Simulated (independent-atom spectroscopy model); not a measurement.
## Electron backscattering and penetration of SmGa₃Pd

Material: SmGa₃Pd, density 8.31 g/cm³ (from a DFT-relaxed cell). Monte Carlo simulation with 6000 electron tracks, free-atom Dirac elastic cross sections and the Joy-Luo stopping power; no straggling, secondaries or channelling.

Beam tilt 45° from the normal.

| beam (keV) | backscatter coefficient | mean exit energy / beam energy | depth holding 99 % of tracks (nm) | median deposition depth (nm) | radius holding 90 % of exits (nm) |
| --- | --- | --- | --- | --- | --- |
| 2 | 0.44 | 0.72 | 33 | 8.3 | 18 |
| 5 | 0.45 | 0.75 | 120 | 32 | 68 |
| 7 | 0.46 | 0.75 | 200 | 55 | 120 |

Run: 0.45 s of CPU time on 1 thread of Intel(R) Xeon(R) Processor @ 2.60GHz (shared host), peak memory 0.87 GiB.
